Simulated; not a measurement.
An input:

Input:
```yaml
crystal:
  lattice:
    - [2.727120955, 0.0, 0.0]
    - [-1.3635604775, 2.3617560263, 0.0]
    - [0.0, 0.0, 4.3600249324]
  atoms:
    - { symbol: Mo, position: [0.0, 0.0, 0.5] }
    - { symbol: Rh, position: [0.3333333333, 0.6666666667, 0.0] }
kpoints:
  mp_grid: { grid: [17, 17, 10] }
basis: { xc_grid: 2 }
hamiltonian:
  xc: lda
  pseudopotentials: { kind: paw }
scf:
  occupations: { method: gaussian, width: 0.1 }
relax:
  f_tol: 0.002
  max_steps: 60
  cell: { stress_tol: 0.015 }
output: { eigenvalues: true }
```

Task: How many symmetry operations and irreducible k-points will the run report?

Result: 12 operations, 198 of 2890 k-points.

Task: With a cutoff of 420 eV, how many plane waves at Γ?

Result: 549.

It took about 40 core-seconds (a rough figure) on shared server cores.

Space group P-6m2. The first step of the workflow began from a Materials Project structure, measured or hypothetical; the Crystallography Open Database copy checked does not list it. With Mo and Rh taken as one species the cell has the higher symmetry P6_3/mmc, so it may be an ordered model of a mixed-site phase. Whether it is the stable phase at ambient conditions was not checked. The cell was relaxed with LDA under the symmetry of its start; whether a distortion lowers the energy is not shown. No spin polarisation was allowed.

Potentials: the later of the program's two PAW sets.

The program is a plane-wave DFT code.
